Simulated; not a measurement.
**From band curvature to drive current**

Plane-wave DFT, LDA, scalar-relativistic PAW potentials, cutoff 420 eV, no spin-orbit coupling; no spin polarisation. Entries marked † come from a computed database, not from a measured structure.

| crystal | gap (eV) | gap kind | m_x | m_y | m_z (mₑ) |
| --- | --- | --- | --- | --- | --- |
| TiO₂ (P4_2/mnm)† | 1.86 | direct | 0.516 | 1.08 | 1.08 |
| SnO₂ (Pbcn) | 1.50 | indirect | 0.19 | 0.19 | 0.188 |
| CaCd₂As₂ (P-3m1) | 0.29 | direct | 0.0322 | 0.0322 | 0.144 |
| Rb₂S (P6_3/mmc) | 2.14 | direct | 0.254 | 0.254 | 0.282 |

Task: Take a film 7 nm thick, normal along z, current along x, at 300 K. Work out the injection velocity, the density-of-states capacitance and the confinement shift.

Result: For a non-degenerate gas v_T = √(2k_BT/πm_x) = 5.38×10⁶ cm/s ÷ √(m_x/mₑ); one valley with both spins has C_Q = e²√(m_x m_y)/πħ² = 66.9 μF/cm² × √(m_x m_y)/mₑ; hard walls lift the first subband by ħ²π²/(2m_z t²) = 376 meV nm² ÷ (t² m_z/mₑ).
| crystal | v_T (10⁷ cm/s) | C_Q (μF/cm²) | shift (meV) |
| --- | --- | --- | --- |
| TiO₂ (P4_2/mnm)† | 0.75 | 49.9 | 7 |
| SnO₂ (Pbcn) | 1.23 | 12.7 | 41 |
| CaCd₂As₂ (P-3m1) | 3.00 | 2.2 | 53 |
| Rb₂S (P6_3/mmc) | 1.07 | 17.0 | 27 |

Task: With a gate oxide of 1 nm equivalent thickness (3.45 μF/cm²), which gives the most current per gate overdrive in the ballistic limit?

Result: The gate capacitance is the series value C_G = 1/(1/C_ox + 1/C_Q), and the current goes as C_G v_T: CaCd₂As₂ (P-3m1) 1.00, SnO₂ (Pbcn) 0.84, Rb₂S (P6_3/mmc) 0.77, TiO₂ (P4_2/mnm)† 0.61 (relative). For an isotropic mass C_G v_T peaks where C_Q = C_ox, at about 0.05 mₑ. The lightest mass wins here, since its C_Q of 2.2 μF/cm² costs less than its speed gains. C_Q is the degenerate value and v_T the non-degenerate one; at high drain bias only forward-going states fill, which halves C_Q, while degeneracy raises the velocity, so values within about 10 % of each other aren't ranked. Scattering and the charge centroid are left out, and so are side valleys, which confinement lifts less and can make the lowest. Compounds of alkali metals are ruled out in practice, since their ions drift in the gate field. In oxides whose conduction band is of d states, electrons tend to self-trap as polarons, and the band mass says little. Where the shift is under 25 meV (TiO₂ (P4_2/mnm)†) higher subbands (the second lies three shifts above the first) fill in part at 300 K, so C_Q is larger than given. Semilocal functionals give gaps too small and so, as a rule, masses too light.

Cost: about 13 core-minutes for the runs cited, on Arm Neoverse V2, Arm Neoverse V1 (shared hosts).